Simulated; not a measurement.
## HfO₂, first-principles data

HfO2:
```yaml
crystal:
  lattice:
    - [5.29431, 0.00000, 0.00000]
    - [0.00000, 5.06971, 0.00000]
    - [0.00000, 0.00000, 5.10177]
  atoms:
    - { symbol: Hf, position: [0.03259, 0.26629, 0.24001] }
    - { symbol: Hf, position: [0.96741, 0.73371, 0.74001] }
    - { symbol: Hf, position: [0.46741, 0.26629, 0.74001] }
    - { symbol: Hf, position: [0.53259, 0.73371, 0.24001] }
    - { symbol: O, position: [0.36543, 0.06761, 0.38316] }
    - { symbol: O, position: [0.63457, 0.93239, 0.88316] }
    - { symbol: O, position: [0.13457, 0.06761, 0.88316] }
    - { symbol: O, position: [0.86543, 0.93239, 0.38316] }
    - { symbol: O, position: [0.72923, 0.46278, 0.48983] }
    - { symbol: O, position: [0.27077, 0.53722, 0.98983] }
    - { symbol: O, position: [0.77077, 0.46278, 0.98983] }
    - { symbol: O, position: [0.22923, 0.53722, 0.48983] }
```

Space group Pca2_1 (No. 29); conventional cell a = 5.2943 Å, b = 5.0697 Å, c = 5.1018 Å, α = β = γ = 90.00°.

Method: the unnamed program at the PBE level (PAW). Geometry: relaxed at this level of theory. Other levels are named where they apply.

Cell and energy:

```json
{
  "volume_per_atom": "11.41 Å³",
  "density": "10.21 g/cm³",
  "Formation energy from the elements (no fitted shifts)": "-3.41 eV/atom"
}
```

Electronic structure:

```json
{
  "band_gap": "4.37 eV (indirect)",
  "valence_band_maximum": "at Γ",
  "conduction_band_minimum": "off the standard path, at k = (0.271, -0.500, 0.359) in fractions of the reciprocal vectors",
  "smallest_direct_gap_on_the_standard_path": "4.59 eV",
  "electron_effective_mass": "1.3, 1.9, 6.3 mₑ (principal values)",
  "hole_effective_mass": "1.0, 2.0, 15 mₑ (principal values)",
  "Gap with spin–orbit coupling": "4.31 eV"
}
```

Mechanics:

```json
{
  "Bulk modulus (Birch–Murnaghan fit)": "191 GPa",
  "Pressure derivative B′": "4.4"
}
```

Symmetry was held in the PBE relaxation. The run is not spin-polarised. The references are the lowest solids computed at this level, not always the standard phases (solids in place of the gases). Spin–orbit coupling is left out wherever it is not named.

Potentials: the earlier of the program's two PAW sets.
